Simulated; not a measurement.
LiCl:
```xyz
2
Lattice="0.0000 2.4821 2.4821 2.4821 0.0000 2.4821 2.4821 2.4821 0.0000" Properties=species:S:1:pos:R:3 pbc="T T T"
Li     0.0000     0.0000     0.0000
Cl     2.4821     2.4821     2.4821
```

Relaxed with LDA. Special points in fractions of this cell's reciprocal vectors: Γ (0.000, 0.000, 0.000); X (0.500, 0.000, 0.500); U (0.625, 0.250, 0.625); K (0.375, 0.375, 0.750); L (0.500, 0.500, 0.500); W (0.500, 0.250, 0.750).

Q: List the band energies nearest the valence-band maximum at these points for DFT-LDA with PAW potentials.

A: In eV from the valence-band maximum; about four levels below and three above (degenerate sets whole), none deeper than 8.9 eV; points with the same levels are listed once.

| k | below | above |
|---|---|---|
| Γ | -0.01 -0.01 -0.01 | 6.59 11.63 11.63 11.63 |
| X | -3.48 -1.34 -1.34 | 7.78 7.78 12.95 |
| U | -3.00 -2.15 -1.01 | 7.82 9.92 11.70 |
| L | -3.32 -0.31 -0.31 | 6.48 9.15 9.15 |
| W | -2.58 -2.58 -1.27 | 9.63 10.00 10.41 10.41 |

Space group Fm-3m (rock salt). Symmetry was held in the LDA relaxation.

Potentials: the earlier of the program's two PAW sets. The files were generated under PBE; for other functionals the program regenerates the frozen cores, and for LDA and PBEsol the local potential too.
